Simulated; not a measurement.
According to r²SCAN (plane waves, PAW), TeO2 in the tetragonal phase (P4_12_12; Te on 4a, O on 8b) relaxes to a = 4.845 Å, c = 7.704 Å. Against the elements it lies at -1.03 eV/atom, with no fitted shifts.

It is gapped at this level: 3.43 eV (indirect). The screened hybrid HSE06 puts the gap at 4.16 eV. Gap from r²SCAN with spin–orbit coupling: 3.34 eV. Electrons at the band edge weigh 0.81, 0.98, 1.3 mₑ (principal values). The hole mass is 1.2, 2.9, 6.8 mₑ (principal values).

An equation-of-state fit gives a bulk modulus of 396 kbar. Bader charges are Te +2.47, O -1.24 e.

The workflow started from a Materials Project entry (that database holds measured and hypothetical structures alike); the Crystallography Open Database files this formula in space group No. 92, but the cells were not matched. Its standing as an ambient phase is unchecked. The cell was relaxed with r²SCAN under the symmetry of its start; its stability against distortions is not shown here. The references are the lowest solids computed at this level, not always the standard phases (solids in place of the gases). Scalar-relativistic: spin–orbit coupling is off unless named, which matters more the heavier the elements.

Potentials: the later of the program's two PAW sets.
